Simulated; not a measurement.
A starting guess for HgBr2:

```yaml
crystal:
  lattice:
    - [2.31400, -3.40100, 0.00000]
    - [2.31400, 3.40100, 0.00000]
    - [0.00000, 0.00000, 12.47600]
  atoms:
    - { symbol: Hg, position: [0.16870, 0.83130, 0.50410] }
    - { symbol: Hg, position: [0.83130, 0.16870, 0.00410] }
    - { symbol: Br, position: [0.90060, 0.09940, 0.63460] }
    - { symbol: Br, position: [0.09940, 0.90060, 0.13460] }
    - { symbol: Br, position: [0.56370, 0.43630, 0.87330] }
    - { symbol: Br, position: [0.43630, 0.56370, 0.37330] }
```

### Question
What pressure and largest force component does plane-wave PAW r²SCAN+D4 find here?

### Answer
1.0 GPa and 0.21 eV/Å.

### Question
Cell and atoms are relaxed under the start's symmetry. What changes?

### Answer
The volume grows by 0.3 % and the energy changes by -4 meV/atom; space group Cmc2_1. Structure at the end of this first relaxation, on a coarse k-mesh:
```yaml
crystal:
  lattice:
    - [2.28343, -3.42698, 0.00000]
    - [2.28343, 3.42698, 0.00000]
    - [0.00000, 0.00000, 12.58366]
  atoms:
    - { symbol: Hg, position: [0.16400, 0.83600, 0.50398] }
    - { symbol: Hg, position: [0.83600, 0.16400, 0.00398] }
    - { symbol: Br, position: [0.89102, 0.10898, 0.63406] }
    - { symbol: Br, position: [0.10898, 0.89102, 0.13406] }
    - { symbol: Br, position: [0.56272, 0.43728, 0.87396] }
    - { symbol: Br, position: [0.43728, 0.56272, 0.37396] }
```

The workflow started from an entry of the Crystallography Open Database (COD). Whether it is the stable phase at ambient conditions was not checked. Symmetry was held in the r²SCAN+D4 relaxation; its stability against distortions is not shown here. Spin–orbit coupling is left out wherever it is not named.

Potentials: the later of the program's two PAW sets.
